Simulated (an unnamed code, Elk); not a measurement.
**Ag: levels along high-symmetry lines**

```xyz
4
Lattice="2.8862 0.0000 0.0000 -1.4431 2.4995 0.0000 0.0000 0.0000 10.0000" Properties=species:S:1:pos:R:3 pbc="T T T"
Ag    0.0000    1.6663    2.5000
Ag    1.4431    0.8332    7.5000
Ag    0.0000    0.0000    0.0000
Ag    0.0000    0.0000    5.0000
```

Atom numbers follow the list: Ag1, Ag2, Ag3, Ag4.

The geometry is COD entry 1509194, unchecked; take it as a test cell.

Theory: DFT, PBE, all-electron APW+lo, Dirac cores, scalar-relativistic bands with second-variational spin-orbit coupling in Elk 11.2.3 with local patches.

The runs use a Γ-centred 13×13×4 k mesh, Fermi–Dirac smearing of 0.0544 eV, R·Kmax = 8 on the mean sphere radius, lmax = 10, no spin polarisation; the unnamed code's LAPW agrees with Elk's plain run of this crystal in finding no gap (where the two part, Elk's levels and gaps are left out); second-variational spin–orbit splittings of p shells run somewhat low.

Points in fractions of the reciprocal vectors of this cell: Γ (0, 0, 0), M (0.5, 0, 0), K (0.333, 0.333, 0), A (0, 0, 0.5), L (0.5, 0, 0.5), H (0.333, 0.333, 0.5). The path joins them by straight lines in the order Γ–M–K–Γ–A–L–H–A–L; legs that retrace an earlier one aren't tabulated. Energies are in eV from the Fermi level.

Q: List the levels at L between -20 and 10 eV.

A: -6.09 (×4), -5.98 (×4), -5.81 (×4), -5.08 (×4), -4.30 (×4), -3.62 (×4), -3.47 (×4), -3.25 (×4), -2.84 (×4), -2.74 (×4), 0.33 (×4), 1.41 (×4), 4.45 (×4), 5.94 (×4), 9.98 (×4).

Q: List the levels at M between -20 and 10 eV.

A: -6.19 (×2), -6.17 (×2), -6.12 (×2), -5.88 (×2), -5.75 (×2), -5.40 (×2), -5.25 (×2), -4.94 (×2), -4.51 (×2), -4.18 (×2), -4.05 (×2), -3.84 (×2), -3.77 (×2), -3.13 (×2), -3.06 (×2), -2.96 (×2), -2.84 (×2), -2.81 (×2), -2.76 (×2), -2.64 (×2), -0.04 (×2), 0.77 (×2), 1.05 (×2), 1.57 (×2), 4.11 (×2), 4.16 (×2), 6.71 (×2), 7.30 (×2), 8.02 (×2), 9.00 (×2).

Q: List the levels at H between -20 and 10 eV.

A: -5.55 (×2), -5.51 (×2), -5.35 (×2), -5.22 (×2), -5.18 (×2), -5.08 (×2), -5.02 (×2), -4.98 (×2), -4.70 (×2), -4.62 (×2), -4.56 (×2), -4.44 (×2), -4.08 (×2), -3.93 (×2), -3.88 (×2), -3.67 (×2), -3.24 (×2), -3.13 (×2), -3.11 (×2), -3.08 (×2), 3.56 (×2), 3.61 (×2), 3.62 (×2), 3.63 (×2), 3.88 (×2), 3.94 (×2), 6.64 (×2), 6.67 (×2), 7.03 (×2), 7.03 (×2), 7.80 (×2), 7.90 (×2).

Q: What is the band gap?

A: none: bands cross the Fermi level, a metal.

Wall times with 4 atoms in the input: unnamed code, 1.9 min on one thread (processor not recorded). The times give a sense of scale. Some hosts were shared, so the times are rough. The unnamed code was a development build.
